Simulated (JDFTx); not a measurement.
An input for JDFTx (a modified build) (Ba(111), CANDLE, water, 2 M NaF; bohr, hartree) and the course of its log:

```
lattice \
  8.2880506372 2.7294741539 0.0000000000 \
  0.0000000000 7.8310384964 0.0000000000 \
  0.0000000000 0.0000000000 43.8416460913
coords-type Lattice
ion Ba 0.7349519476 0.2318130716 -0.1541341364 0
ion Ba 0.2306526400 0.7266213220 0.0000000000 0
ion Ba 0.7263533324 0.2214295724 0.1541341364 0
ion-species pseudo/ba_pbe_v1.upf
elec-cutoff 20 100
elec-ex-corr gga-PBE
coulomb-interaction Slab 001
coulomb-truncation-embed 0 0 0
kpoint-folding 6 6 1
elec-smearing Fermi 0.01
elec-n-bands 24
target-mu -0.036382
electronic-scf nIterations 100 energyDiffThreshold 1e-07
fluid LinearPCM
pcm-variant CANDLE
fluid-solvent H2O
fluid-cation Na+ 2
fluid-anion F- 2
fluid-minimize nIterations 400 knormThreshold 1e-11
wavefunction read f0.wfns
elec-initial-eigenvals f0.eigenvals
elec-initial-fillings read f0.fillings
fluid-initial-state f0.fluidState
dump-name f0_u0.$VAR
dump End State Ecomponents EigStats BandEigs Forces ElecDensity IonicPositions Fillings Kpoints Dtot FluidDebug BoundCharge FluidDensity
```

```
[one cycle in 5 is shown, and the last three; fluid-solver lines are left out]
	FillingsUpdate:  mu: -0.036382000  nElectrons: 36.954597
SCF: Cycle:  0   G: -73.612700764272603   dG: +2.336e+00   |Residual|: 1.807e-01   |deigs|: 1.650e-05
	FillingsUpdate:  mu: -0.036382000  nElectrons: 28.843608
SCF: Cycle:  5   G: -75.629803781753964   dG: -8.865e-01   |Residual|: 4.832e-02   |deigs|: 3.776e-02
	FillingsUpdate:  mu: -0.036382000  nElectrons: 29.029539
SCF: Cycle: 10   G: -75.649836023995704   dG: +8.941e-02   |Residual|: 5.829e-02   |deigs|: 7.051e-03
	FillingsUpdate:  mu: -0.036382000  nElectrons: 30.490015
SCF: Cycle: 15   G: -75.846149368241186   dG: +4.962e-02   |Residual|: 4.384e-02   |deigs|: 5.356e-03
	FillingsUpdate:  mu: -0.036382000  nElectrons: 30.296603
SCF: Cycle: 20   G: -75.871851132405567   dG: -1.925e-02   |Residual|: 3.229e-02   |deigs|: 2.414e-03
	FillingsUpdate:  mu: -0.036382000  nElectrons: 30.660188
SCF: Cycle: 25   G: -75.865559400714616   dG: +4.378e-03   |Residual|: 3.541e-02   |deigs|: 1.587e-03
	FillingsUpdate:  mu: -0.036382000  nElectrons: 29.700162
SCF: Cycle: 30   G: -75.924924356108193   dG: -1.488e-02   |Residual|: 1.782e-02   |deigs|: 2.346e-03
	FillingsUpdate:  mu: -0.036382000  nElectrons: 29.841480
SCF: Cycle: 35   G: -75.917489588391817   dG: +4.251e-03   |Residual|: 1.344e-02   |deigs|: 9.678e-04
	FillingsUpdate:  mu: -0.036382000  nElectrons: 30.396600
SCF: Cycle: 40   G: -75.870559814971173   dG: +2.384e-02   |Residual|: 2.709e-02   |deigs|: 1.930e-03
	FillingsUpdate:  mu: -0.036382000  nElectrons: 29.891441
SCF: Cycle: 45   G: -75.895238648949245   dG: -1.195e-02   |Residual|: 2.687e-02   |deigs|: 1.118e-02
	FillingsUpdate:  mu: -0.036382000  nElectrons: 30.839916
SCF: Cycle: 50   G: -75.829681000890588   dG: +1.003e-03   |Residual|: 4.076e-02   |deigs|: 2.115e-03
	FillingsUpdate:  mu: -0.036382000  nElectrons: 31.172883
SCF: Cycle: 55   G: -75.838597131155666   dG: -9.701e-02   |Residual|: 4.005e-02   |deigs|: 4.875e-03
	FillingsUpdate:  mu: -0.036382000  nElectrons: 30.373573
SCF: Cycle: 60   G: -75.871438603059275   dG: +1.044e-02   |Residual|: 3.181e-02   |deigs|: 2.983e-03
	FillingsUpdate:  mu: -0.036382000  nElectrons: 35.400432
SCF: Cycle: 65   G: -73.617250881199553   dG: +6.664e-01   |Residual|: 1.939e-01   |deigs|: 4.739e-03
	FillingsUpdate:  mu: -0.036382000  nElectrons: 30.769276
SCF: Cycle: 70   G: -75.864360121760924   dG: +2.162e-02   |Residual|: 3.816e-02   |deigs|: 1.881e-03
	FillingsUpdate:  mu: -0.036382000  nElectrons: 30.868733
SCF: Cycle: 75   G: -75.865808686809700   dG: +1.167e-02   |Residual|: 3.620e-02   |deigs|: 9.851e-04
	FillingsUpdate:  mu: -0.036382000  nElectrons: 31.065038
SCF: Cycle: 80   G: -75.877852183593319   dG: +1.620e-02   |Residual|: 3.886e-02   |deigs|: 3.584e-03
	FillingsUpdate:  mu: -0.036382000  nElectrons: 31.407819
SCF: Cycle: 85   G: -75.819359680443611   dG: +7.172e-03   |Residual|: 5.000e-02   |deigs|: 1.106e-03
	FillingsUpdate:  mu: -0.036382000  nElectrons: 30.239859
SCF: Cycle: 90   G: -75.874895486432834   dG: -2.152e-02   |Residual|: 2.886e-02   |deigs|: 2.600e-03
	FillingsUpdate:  mu: -0.036382000  nElectrons: 30.226073
SCF: Cycle: 95   G: -75.891936899436331   dG: -4.767e-02   |Residual|: 2.287e-02   |deigs|: 4.391e-03
	FillingsUpdate:  mu: -0.036382000  nElectrons: 29.951428
SCF: Cycle: 97   G: -75.905372287637817   dG: -4.429e-02   |Residual|: 4.323e-02   |deigs|: 8.192e-03
	FillingsUpdate:  mu: -0.036382000  nElectrons: 30.335482
SCF: Cycle: 98   G: -75.882348776439116   dG: +2.302e-02   |Residual|: 2.492e-02   |deigs|: 8.065e-03
	FillingsUpdate:  mu: -0.036382000  nElectrons: 31.081070
SCF: Cycle: 99   G: -75.812371605840170   dG: +6.998e-02   |Residual|: 4.446e-02   |deigs|: 4.976e-03
SCF: None of the convergence criteria satisfied after 100 iterations.
IonicMinimize: Iter:   0  G: -75.812371605840170  |grad|_K:  0.000e+00
IonicMinimize: Converged (|grad|_K<1.000000e-04).
```

This run gave no converged result. The electronic loop ended without meeting its threshold, so the last energy, electron count and forces aren't results.
